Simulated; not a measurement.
SiC (zinc blende, space group No. 216) at seven volumes, PBEsol (plane waves, PAW), scaled uniformly. One row is withheld.

```csv
V (Å³/atom),P (GPa)
9.408,?
9.718,15.48
10.028,7.17
10.338,0.00
10.648,-6.19
10.958,-11.54
11.269,-16.15
```

### Question
Fit the shown pressures and predict the withheld one.

### Answer
Third-order Birch–Murnaghan: P = (3/2)B₀(x^(7/2) − x^(5/2))[1 + (3/4)(B′ − 4)(x − 1)] with x = (V₀/V)^(2/3). Least squares on the six rows gives V₀ = 10.338 Å³/atom, B₀ = 221.8 GPa, B′ = 3.92. At V = 9.408, x = 1.0649 and P = 25.15 GPa. The run itself gave 25.10 GPa.

Space group F-43m (zinc blende). The PBEsol relaxation kept the symmetry of its start.

Potentials: the earlier of the program's two PAW sets. The files were generated under PBE; for other functionals the program regenerates the frozen cores, and for LDA and PBEsol the local potential too.
